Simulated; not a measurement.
**Polymorphs of SrNbO3**

Computed with DFT PBE, scalar-relativistic, plane waves, PAW. Settings: cutoff 420 eV, Γ-centred meshes spaced at most about 0.3 Å⁻¹, and about 0.25 Å⁻¹ or finer for metals (2π included), Gaussian smearing. Spin is collinear in cells that carry moments; the others ran without spin or lost their moments.

The zero of energy is the elements' standard structures at the same level (O₂ as a molecule); no fitted shifts are applied.

Temperature and zero-point effects are left out. The comparison covers the computed candidates alone. The k mesh leaves some 4 meV/atom of noise in the energy of each metallic cell. In Pm-3m at 13.4 Å³/atom, P-6m2, P6mm, P4/mmm an odd number of electrons in the primitive cell allows no gap without spin; a larger cell or a magnetic state could open one. A magnetic state wasn't ruled out in cells without spin, among them Pnma, Pm-3m at 13.4 Å³/atom, P-6m2, P6mm, P4/mmm. The magnetic state reached may not be the lowest.

Invented guesses and database cells were relaxed alike, and ends that match in structure, energy and magnetic state were merged. ΔE counts from the first row. Coordination counts O atoms around Nb and Sr (those within 1.25 times the shortest such distance or 1.15 times the sum of covalent radii; a plus sign parts nearer from farther groups; the shortest distance is added where it is long for a bond). The ends were matched against large subsets of the Crystallography Open Database and the Materials Project, so a missing match doesn't prove that a structure is unreported.

```
#                reached from               type and space group  atoms  Å³/atom            coordination  ΔE (meV/atom)  gap on mesh (eV)                                                moments       in databases                                           checks
1  a cell as deposited in COD                      Pnma (No. 62)     20     13.3             Sr 12, Nb 6              0              0.00                                                   none                COD                                                -
2    a Materials Project cell  cubic perovskite, Pm-3m (No. 221)      5     13.4             Sr 12, Nb 6              5              0.00                                                   none  Materials Project  imaginary modes on a 2×2×2 q mesh (to 90i cm⁻¹)
3                 random cell                    P-6m2 (No. 187)      5     15.0              Sr 6, Nb 5            244              0.00                                                   none           no match                                                -
4                 random cell                     P6mm (No. 183)      5     17.7            Sr 1, Nb 1+6           1064              0.00                                                   none           no match                                                -
5                 random cell                      Amm2 (No. 38)      5     17.8          Sr 3+1, Nb 3+2           1192              0.00                                       parallel, 0.2 μB           no match                                                -
6                 random cell                   P4/mmm (No. 123)      5     17.8              Sr 4, Nb 2           1963              0.00                                                   none           no match                                                -
7                 random cell                    I-4m2 (No. 119)      5     18.8            Sr 4+2, Nb 2           2173              0.00  opposed, unequal moments (Nb +0.6, O -0.1, O -0.8 μB)           no match                                                -
8         NaOsO3 type (Pm-3m)  cubic perovskite, Pm-3m (No. 221)      5     17.1  Sr 6, Nb 12 from 3.1 Å           2742              0.00          opposed, unequal moments (Nb +2.2, O -0.5 μB)           no match                                                -
9                 random cell                   P6/mmm (No. 191)      5     25.4  Sr 6, Nb 12 from 4.0 Å           3941              0.00      parallel, 3.2 μB, with smaller opposite ones on O           no match                                                -
```

The first two are tied within the noise. The first: Space group Pnma (No. 62), orthorhombic, a = 5.730 Å, b = 8.114 Å, c = 5.731 Å. Around Sr lie 12 O at 2.67–3.14 Å and 8 Nb at 3.45–3.57 Å; Nb is surrounded by 6 O at 2.04 Å and 8 Sr at 3.45–3.57 Å; O on a site of symmetry m has 2 Nb at 2.04 Å, 2 Sr at 2.68–2.78 Å, 8 O at 2.88–2.89 Å and 2 Sr at 2.97–3.05 Å; O on a site of symmetry 1 has 2 Nb at 2.04 Å, 3 Sr at 2.67–2.88 Å, 8 O at 2.88–2.89 Å and 1 Sr at 3.14 Å. Its energy over the elements is −2.83 eV/atom. It is a structure that the Crystallography Open Database (COD) lists.

```yaml
crystal:
  lattice:
    - [5.72996, 0.00000, 0.00000]
    - [0.00000, 8.11353, 0.00000]
    - [0.00000, 0.00000, 5.73053]
  atoms:
    - { symbol: Sr, position: [0.01269, 0.25000, 0.99945] }
    - { symbol: Sr, position: [0.48730, 0.75000, 0.49945] }
    - { symbol: Sr, position: [0.51270, 0.25000, 0.50055] }
    - { symbol: Sr, position: [0.98730, 0.75000, 0.00055] }
    - { symbol: Nb, position: [0.00000, 0.00000, 0.50000] }
    - { symbol: Nb, position: [0.50000, 0.00000, 0.00000] }
    - { symbol: Nb, position: [0.50000, 0.50000, 0.00000] }
    - { symbol: Nb, position: [0.00000, 0.50000, 0.50000] }
    - { symbol: O, position: [0.49622, 0.25000, 0.03280] }
    - { symbol: O, position: [0.00379, 0.75000, 0.53280] }
    - { symbol: O, position: [0.99621, 0.25000, 0.46720] }
    - { symbol: O, position: [0.50379, 0.75000, 0.96720] }
    - { symbol: O, position: [0.27458, 0.01667, 0.72534] }
    - { symbol: O, position: [0.22542, 0.98333, 0.22534] }
    - { symbol: O, position: [0.77458, 0.48333, 0.77466] }
    - { symbol: O, position: [0.72542, 0.51667, 0.27466] }
    - { symbol: O, position: [0.72542, 0.98333, 0.27466] }
    - { symbol: O, position: [0.77458, 0.01667, 0.77466] }
    - { symbol: O, position: [0.22542, 0.51667, 0.22534] }
    - { symbol: O, position: [0.27458, 0.48333, 0.72534] }
```

The second: Space group Pm-3m (No. 221), cubic, a = 4.062 Å. Sr is surrounded by 12 O at 2.87 Å and 8 Nb at 3.52 Å; Nb has 6 O at 2.03 Å and 8 Sr at 3.52 Å; around O lie 2 Nb at 2.03 Å, 4 Sr at 2.87 Å and 8 O at 2.87 Å. Counting O atoms around Nb and Sr, the first and the second both have Sr 12, Nb 6. The first is the arrangement of the second in a distorted form. Shaken at random and relaxed again, row 2 came back. Shaken at random and relaxed again, row 6 falls into row 2, 1.96 eV/atom lower, so it is a saddle point or a shallow minimum. Cells without such a test can be saddle points. Some types were kept out of the candidates beforehand, so the set may lack a known form.
